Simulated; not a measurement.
Consider the following.

Au2S in space group Pn-3m (No. 224; S on 2a, Au on 4c), a = b = c = 5.328 Å, α = β = γ = 90.00°.

This is the PBE-relaxed structure.

Q: All from PBE (plane waves, PAW), unless another level is named. Estimate the band gap.

A: 1.98 eV (direct).

Q: Give the formation energy from the elements (no fitted shifts).

A: -0.097 eV/atom.

Q: Predict the valence-band maximum.

A: at Γ.

The first step of the workflow began from a Materials Project structure, measured or hypothetical; the Crystallography Open Database files this formula in space group No. 224, but the cells were not matched. Its standing as an ambient phase is unchecked. The PBE relaxation kept the symmetry of its start; its stability against distortions is not shown here. The references are the lowest solids computed at this level, not always the standard phases. Spin–orbit coupling is left out wherever it is not named.

Potentials: the earlier of the program's two PAW sets.
